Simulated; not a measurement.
Screening candidate structures of MgZnS

Computed with DFT PBE, scalar-relativistic, plane waves, PAW. Each cell gets a short relaxation within its symmetry: 420 eV, a coarse mesh through Γ, smearing of 0.2 eV, at most 16 steps to 0.08 eV/Å and 0.8 GPa. No spin polarisation. Energies are free energies per atom, good to about 0.1 eV/atom between metallic cells, end volumes are rough, and groups of ends are read at 0.1 Å.

The candidates are structure types from databases with the species swapped, cells proposed by chemical analogy and random cells on Wyckoff sites, with guessed sizes.

```
 #                     made from                           sites  V start (Å³/atom)
 1          TmZrSb cell (I4/mmm)              Mg 4c; Zn 4e; S 4e               19.2
 2            random sites (P-1)              Mg 1c; Zn 1b; S 1f               18.0
 3           random sites (Pmmn)              Mg 2a; Zn 2b; S 2b               21.2
 4           random sites (Cmmm)              Mg 2c; Zn 2d; S 2b               19.4
 5          random sites (P-6m2)              Mg 1a; Zn 1d; S 1b               20.1
 6          GaReSi cell (P4/nmm)              Mg 2c; Zn 2c; S 2c               14.9
 7           YTiGe cell (P4/nmm)              Mg 2c; Zn 2a; S 2c               20.1
 8            EuZnGe cell (Pmmm)          Mg 2t; Zn 2r; S 1a, 1d               20.1
 9           random sites (P3m1)              Mg 1a; Zn 1c; S 1b               19.5
10         random sites (Cmc2_1)              Mg 4a; Zn 4a; S 4a               22.8
11  proposed by analogy (P4/nmm)              Mg 2c; Zn 2a; S 2c               17.5
12         random sites (I4/mmm)          Mg 4d; Zn 2a, 2b; S 4e               18.9
13           random sites (C222)              Mg 4f; Zn 4k; S 4e               20.3
14           random sites (P4mm)              Mg 1b; Zn 1b; S 1b               19.2
15             MoSeS cell (P3m1)  Mg 1b, 1c; Zn 1c, 1c; S 1b, 1b               24.6
16           SrAlGe cell (P-6m2)              Mg 1a; Zn 1f; S 1d               21.6
17          LiGaGe cell (P6_3mc)              Mg 2b; Zn 2a; S 2b               19.1
18  proposed by analogy (P6_3mc)              Mg 2a; Zn 2b; S 2b               17.5
19         random sites (P4/mmm)              Mg 1b; Zn 1d; S 1a               20.7
20           random sites (I4mm)              Mg 2a; Zn 2a; S 2a               20.4
21            TbAlGe cell (Cmcm)              Mg 4c; Zn 4a; S 4c               18.4
22             HfBrN cell (Pmmn)              Mg 2a; Zn 2b; S 2a               18.2
23          random sites (P-6m2)              Mg 2i; Zn 2g; S 2h               18.4
24           random sites (P4mm)              Mg 1a; Zn 1b; S 1b               22.5
25         random sites (P4/nmm)              Mg 2a; Zn 2b; S 2c               19.6
26         random sites (P222_1)              Mg 2d; Zn 2b; S 2b               20.7
27            GdSnGe cell (Cmcm)              Mg 4c; Zn 4c; S 4c               18.0
28          random sites (P-6m2)              Mg 1e; Zn 1d; S 1c               18.1
29         random sites (P4/mmm)              Mg 1b; Zn 1d; S 1c               22.4
30           random sites (P2/m)              Mg 1h; Zn 1d; S 1g               18.7
31    proposed by analogy (Pnma)              Mg 4c; Zn 4c; S 4c               17.5
32              LaOF cell (R-3m)              Mg 6c; Zn 6c; S 6c               17.1
33          random sites (P-4m2)          Mg 2f; Zn 1d, 1b; S 2g               20.9
34             HfTeS cell (P3m1)              Mg 1a; Zn 1b; S 1c               19.7
35             TbCoC cell (Pmmm)              Mg 1a; Zn 1h; S 1f               17.1
36            NbReMo cell (Fmm2)              Mg 4a; Zn 4a; S 4a               17.7
37  proposed by analogy (P4/nmm)              Mg 2c; Zn 2a; S 2c               17.5
```

**Question.** Which candidates end lowest after the short relaxation, and how do the others rank?

**Answer.** The lowest end, though stopped early, has space group P4/nmm (No. 129) and 18.1 Å³/atom; only candidate 6 reaches it. The lowest start before relaxing, candidate 11, ends close behind. 1 other end lies within 0.1 eV/atom of it, so the top isn't resolved yet.

```csv
#,E start (eV/atom),E end (eV/atom),end group,V end (Å³/atom),finished,same end as
6,0.76,0.00,P4/nmm,18.1,stopped early,-
11,0.14,0.08,P4/nmm,19.0,yes,-
7,0.57,0.09,P4/nmm,18.7,yes,11
27,0.89,0.13,Cmcm,18.1,stopped early,-
21,0.49,0.14,Cmcm,19.3,yes,-
3,0.71,0.17,Pmmn,21.1,yes,-
31,0.66,0.18,Pnma,20.8,stopped early,-
34,0.65,0.19,P3m1,19.1,yes,-
9,1.39,0.19,P3m1,19.1,yes,34
25,0.46,0.21,P4/nmm,26.5,yes,-
17,0.40,0.21,P6_3mc,19.2,yes,-
10,0.79,0.23,Cmc2_1,22.4,stopped early,-
18,0.70,0.27,P6_3mc,19.4,stopped early,-
24,0.84,0.30,P4mm,20.7,yes,-
33,1.37,0.36,P-4m2,26.5,stopped early,-
12,0.61,0.38,P4/mmm,22.4,yes,-
35,1.50,0.39,P4/mmm,22.0,yes,12
28,1.07,0.39,P-6m2,31.1,stopped early,-
1,0.65,0.41,I4/mmm,19.3,yes,-
36,0.94,0.42,Fmm2,20.8,yes,-
2,2.27,0.43,P-1,19.0,stopped early,-
20,2.14,0.46,I4mm,21.2,stopped early,-
8,1.09,0.47,Pmmm,19.1,yes,-
26,2.94,0.50,P222_1,20.9,stopped early,-
32,0.90,0.51,R-3m,19.7,yes,-
37,0.79,0.55,P4/nmm,25.7,yes,-
15,1.83,0.55,P3m1,28.1,stopped early,-
5,0.84,0.57,P-6m2,24.2,yes,-
22,2.87,0.63,Pmmn,23.2,yes,-
16,0.68,0.63,P-6m2,18.5,yes,-
13,1.31,0.63,C222,32.0,yes,-
4,1.49,0.73,Cmmm,28.4,yes,-
19,1.30,0.73,P4/mmm,27.7,yes,-
30,1.62,0.78,P2/m,26.4,stopped early,-
29,1.59,0.83,P4/mmm,23.2,yes,-
23,2.78,0.86,P-6m2,20.6,yes,-
14,3.31,0.92,P4mm,41.4,yes,-
```

Energies count from the lowest end; groups are read at 0.1 Å. Cells stopped early, at the step cap or the time limit, are upper bounds. Ends are matched loosely, so a merged end can be a slightly distorted copy, and ends listed apart can be strained forms of one structure.

The runs shown took about 28 CPU minutes on AMD EPYC 7R43 64-Core Processor (Zen 3), a shared host. Some types were kept out of the candidates beforehand, so the set may lack a known form.
